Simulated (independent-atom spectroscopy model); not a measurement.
## X-ray reflectivity of Ag / CoSi₂ / Si / Al / SrTiO₃

Simulated: specular X-ray reflectivity by Parratt recursion with Névot-Croce roughness and Henke factors; no beam divergence or background; θ is the grazing angle of incidence, not 2θ. Photon energy 10000 eV; layers from the top.

```
 layer  density (g/cm³)  thickness (nm)  roughness of its top (nm)
    Ag            10.13            7.28                       0.66
 CoSi₂             4.76             9.2                       0.77
    Si             2.26            24.9                       0.18
    Al              2.4            9.04                       0.54
SrTiO₃             5.12       substrate                       0.33
```

```csv
θ (°),log₁₀ R
0.07,-0.01
0.09,-0.02
0.11,-0.02
0.13,-0.02
0.15,-0.03
0.17,-0.03
0.19,-0.04
0.21,-0.05
0.23,-0.12
0.25,-0.07
0.27,-0.14
0.29,-0.16
0.31,-0.23
0.33,-0.44
0.35,-0.44
0.37,-0.57
0.39,-0.72
0.41,-0.67
0.43,-0.80
0.45,-1.08
0.47,-1.14
0.49,-1.32
0.51,-1.90
0.53,-2.17
0.55,-2.18
0.57,-2.86
0.59,-2.33
0.61,-2.18
0.63,-2.62
0.65,-2.64
0.67,-2.44
0.69,-2.86
0.71,-2.86
0.73,-2.40
0.75,-2.46
0.77,-2.62
0.79,-2.37
0.81,-2.32
0.83,-2.60
0.85,-2.84
0.87,-2.74
0.89,-2.95
0.91,-3.83
0.93,-3.55
0.95,-3.39
0.97,-3.95
0.99,-3.56
1.01,-3.25
1.03,-3.52
1.05,-4.27
```

The reflectivity stays below one half from 0.33° on. Away from its ends the grid shows 9 minima deeper than 0.02 in log₁₀ R, and log₁₀ R is -4.3 at 1.05°. Above the critical angle this step would barely resolve the fastest fringes.
